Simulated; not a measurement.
ZnO:
Space group Fm-3m (No. 225); a = b = c = 4.2649 Å, α = β = γ = 90.00°

```json
[
 {"atom": "Zn", "site": "4b", "symmetry": "m-3m", "x": "0.5000", "y": "0.5000", "z": "0.5000"},
 {"atom": "O", "site": "4a", "symmetry": "m-3m", "x": "0.0000", "y": "0.0000", "z": "0.0000"}
]
```
(The calculation used a cell of 2 atoms; values per cell refer to that cell.)

Relaxed with PBEsol.

Give the optical modes at the zone centre with their infrared activity from DFPT, PBEsol in a plane-wave PAW code.

Transverse frequencies, without the LO–TO term; a row sums one degenerate level.

```json
[
 {"ω (cm⁻¹)": "232", "degeneracy": "3", "IR ((D/Å)²/amu)": "31.34", "activity": "IR", "symmetry": "T1u"}
]
```

How high does the top mode go among those that the LO–TO term moves?

514 cm⁻¹ for q along x.

This is a known high-pressure phase of the composition, computed here at zero pressure and temperature. The PBEsol relaxation kept the symmetry of its start; phonons on a q-mesh show no instability.

Potentials: the later of the program's two PAW sets.
